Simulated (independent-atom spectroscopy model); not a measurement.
Model calculation of the refractive index n = 1 − δ + i β from Henke atomic scattering factors, independent atoms; the tables cover 30 eV to 30 keV.

The intended calculation: CsNd₂CuSe₄, density 5.631 g/cm³, photon energy 4510.8 eV.

Problem. This was typed. What does the program do?

```yaml
formula: CsNd2CuSe4
density: 5.631   # g/cm3
photon_energy: 12   # eV
```

Solution. It refuses the input: photon energy outside the tables. The typed 12 eV is below 30 eV. The sound input gives δ = 4.595e-05 and β = 4.480e-06.
